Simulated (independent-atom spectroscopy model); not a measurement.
**X-ray reflectivity of MgF₂ / PbS / WO₃ / MgO / SiC**

Model calculation of the specular X-ray reflectivity by Parratt recursion with Névot-Croce roughness and Henke factors; no beam divergence or background; θ is the grazing angle of incidence, not 2θ. Photon energy 10000 eV; layers from the top.

| layer | density (g/cm³) | thickness (nm) | roughness of its top (nm) |
| --- | --- | --- | --- |
| MgF₂ | 2.69 | 7.35 | 0.88 |
| PbS | 6.54 | 2.41 | 0.12 |
| WO₃ | 6.19 | 7.67 | 0.29 |
| MgO | 3.08 | 2.25 | 0.75 |
| SiC | 3.21 | substrate | 0.71 |

```
θ (°)  log₁₀ R
 0.09    -0.01
 0.13    -0.01
 0.17    -0.02
 0.21    -0.06
 0.25    -0.41
 0.29    -1.12
 0.33    -1.86
 0.37    -2.02
 0.41    -2.35
 0.45    -2.68
 0.49    -2.41
 0.53    -2.26
 0.57    -2.33
 0.61    -2.60
 0.65    -3.07
 0.69    -3.79
 0.73    -4.64
 0.77    -4.63
 0.81    -4.08
 0.85    -3.68
 0.89    -3.49
 0.93    -3.48
 0.97    -3.60
 1.01    -3.84
 1.05    -4.13
 1.09    -4.35
 1.13    -4.44
 1.17    -4.48
 1.21    -4.51
 1.25    -4.53
 1.29    -4.57
 1.33    -4.65
 1.37    -4.77
 1.41    -4.87
 1.45    -4.92
 1.49    -4.93
 1.53    -4.95
 1.57    -4.99
 1.61    -5.05
 1.65    -5.13
 1.69    -5.20
 1.73    -5.26
 1.77    -5.28
 1.81    -5.29
 1.85    -5.28
 1.89    -5.28
 1.93    -5.29
 1.97    -5.31
 2.01    -5.35
 2.05    -5.39
 2.09    -5.43
 2.13    -5.46
 2.17    -5.49
 2.21    -5.52
 2.25    -5.54
 2.29    -5.58
 2.33    -5.61
 2.37    -5.65
 2.41    -5.70
 2.45    -5.74
```

The reflectivity stays below one half from 0.25° on. Away from its ends the grid shows 2 minima deeper than 0.02 in log₁₀ R, and log₁₀ R is -5.7 at 2.45°.
